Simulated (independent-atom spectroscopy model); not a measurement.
CeAlCo: microprobe k-ratios

Material: CeAlCo, density 6.856 g/cm³ (from a DFT-relaxed cell). Simulated microprobe data: single-scattering Monte Carlo (8000 tracks, Dirac elastic cross sections, Joy-Luo stopping), k-ratios against notional pure-element standards, absorption on the way out, no fluorescence or Coster-Kronig feeding. H to Be give no line.

Input settings:

```yaml
task: "epma"
elements: ["Ce", "Al", "Co"]
counts: [1, 1, 1]
density: 6.856   # g/cm^3
beam_energy: 15.0   # keV
take_off_angle: 40   # deg
```

Beam 15 keV at normal incidence, take-off angle 40°.

| line | mass share (%) | k-ratio | k / mass fraction | escaping fraction | mean depth (nm) |
| --- | --- | --- | --- | --- | --- |
| Ce Lα | 62.0 | 0.571 | 0.92 | 0.95 | 210 |
| Al Kα | 11.9 | 0.0636 | 0.53 | 0.40 | 260 |
| Co Kα | 26.1 | 0.270 | 1.04 | 0.93 | 180 |

Run: 0.83 s of CPU time on 1 thread of Intel(R) Xeon(R) Processor @ 2.60GHz (shared host), peak memory 0.87 GiB. The time includes the standards where they had not yet been cached.
